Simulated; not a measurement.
# YB6, relaxation

The input file (plane waves):

```yaml
crystal:
  lattice:
    - [4.12101531, 0.04750345, 0.02591605]
    - [0.04750345, 4.16425509, 0.01985716]
    - [0.02591605, 0.01985716, 4.1263096]
  atoms:
    - { symbol: "Y", position: [0.006284, 0.001405, 0.99901] }
    - { symbol: B, position: [0.204887, 0.496156, 0.501995] }
    - { symbol: B, position: [0.49158, 0.213278, 0.497388] }
    - { symbol: B, position: [0.789958, 0.499095, 0.511788] }
    - { symbol: B, position: [0.50586, 0.797031, 0.496565] }
    - { symbol: B, position: [0.501493, 0.502747, 0.203244] }
    - { symbol: B, position: [0.497006, 0.492299, 0.788645] }
kpoints:
  mp_grid: { grid: [5, 4, 4], shift: [0.0, 0.0, 0.0] }
magnetization:
  spin_polarized: false
scf:
  occupations: { method: fermi_dirac, width: 0.05 }
  lower_state_search: "off"
hamiltonian:
  pseudopotentials: { kind: paw }
  xc: r2scan
basis:
  ecutwfc: 500
  fft_grid_basis: typed
relax:
  max_steps: 60
  cell: { p_target: 0.0 }
  f_tol: 0.03
output:
  forces: true
  stress: true
  eigenvalues: true
  populations: true
  elf: true
  write_potential: true
  volumetric_format: npy
  dos:
    e_range: [-12, 8]
    de: 0.05
    projected: { site_lists: { B: [B], "Y": ["Y"] } }
  bader: false
checkpoint:
  read: saved_state
```

Run with:

```bash
dft run input.yaml --threads 2 --pin off --max-ram 2560MiB --backend cpu --events-out ev --progress --plain --runs-dir out
```

Origin of the cell: a known structure type with other elements, at an estimated volume, so it need not be a known compound.

The saved state is a converged single point of the same cell.

Steps («new basis» is an SCF on plane waves selected anew at the same cell):

| step | ΔF (meV/atom) | max force component (eV/Å) | P (GPa) | volume (Å³) | SCF iterations | step was |
| --- | --- | --- | --- | --- | --- | --- |
| 1 | 0.0 | 2.991 | -2.48 | 70.80 | 5 | accepted |
| 2 | -44.6 | 1.431 | 1.63 | 68.22 | 6 | accepted |
| 3 | -55.7 | 0.079 | -0.61 | 68.64 | 6 | accepted |
| 4 | -55.9 | 0.017 | 0.03 | 68.41 | 5 | accepted |
| 5 | -55.9 | 0.008 | 0.02 | 68.42 | 5 | accepted |
| 6 | -55.9 | 0.003 | 0.00 | 68.42 | 5 | accepted |
| 7 | -55.8 | 0.003 | 0.00 | 68.42 | 4 | new basis |

Before:

Space group P1 (No. 1); the run's cell has a = 4.121 Å, b = 4.165 Å, c = 4.126 Å, α = 89.45°, β = 89.28°, γ = 88.68°. Shortest distances: B–B 1.65 Å, B–Y 3.00 Å.

After:

Space group Pm-3m (No. 221); the run's cell has a = 4.088 Å, b = 4.091 Å, c = 4.091 Å, α = 89.96°, β = 90.00°, γ = 90.00°. Shortest distances: B–B 1.63 Å, B–Y 3.00 Å.

```yaml
crystal:
  lattice:
    - [4.08841, 0.00006, 0.00004]
    - [0.00003, 4.09095, 0.00134]
    - [0.00000, 0.00133, 4.09096]
  atoms:
    - { symbol: Y, position: [0.99958, 0.00029, 0.99980] }
    - { symbol: B, position: [0.19838, 0.50029, 0.49981] }
    - { symbol: B, position: [0.49958, 0.19940, 0.49990] }
    - { symbol: B, position: [0.80078, 0.50029, 0.49981] }
    - { symbol: B, position: [0.49958, 0.80118, 0.49970] }
    - { symbol: B, position: [0.49958, 0.50039, 0.19892] }
    - { symbol: B, position: [0.49958, 0.50019, 0.80069] }
```

- Free energy lowered by: 55.8 meV/atom
- Volume change: -3.35 %
- Final pressure: 0.00 GPa
- Relaxation steps listed: 7

Caveats: no moments, though an odd count or open d shells may carry them; the k mesh is coarse if the cell is a metal.

It ran for 23 s of wall time on 2 CPU thread(s) of a shared host, from a saved density.
